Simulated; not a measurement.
According to DFT-r²SCAN with PAW potentials, FeCo in the CsCl type structure (Pm-3m) relaxes to a = 2.839 Å. Its formation energy from the elements is -0.22 eV/atom, with no fitted shifts.

Electronic character: metallic (no gap). The magnetic state found is ferromagnetic. The net moment is 2.41 μB per atom.

An equation-of-state fit gives a bulk modulus of 198 GPa. The relaxed-ion elastic constants in GPa are C11 = 307, C12 = 144, C44 = 149. The elastic constants imply a Debye temperature near 550 K. Bader charges are Fe +0.27, Co -0.27 e.

Symmetry was held in the r²SCAN relaxation. Magnetic state: ferromagnetic, chosen from 5 collinear starts compared on coarse meshes (ties went to the first, and starts can fall back to one state), not a proven ground state. Textbook magnetic order: ferromagnetic. Other orbital occupations within this spin state were not tried. For itinerant 3d metals, meta-GGAs of the SCAN family and hybrids are commonly reported to give too large moments. As this level gives no gap, shear constants depend on the k-mesh and smearing (Fermi–Dirac, 0.1 eV here). The references are the lowest solids computed at this level, not always the standard phases.

Potentials: the earlier of the program's two PAW sets.
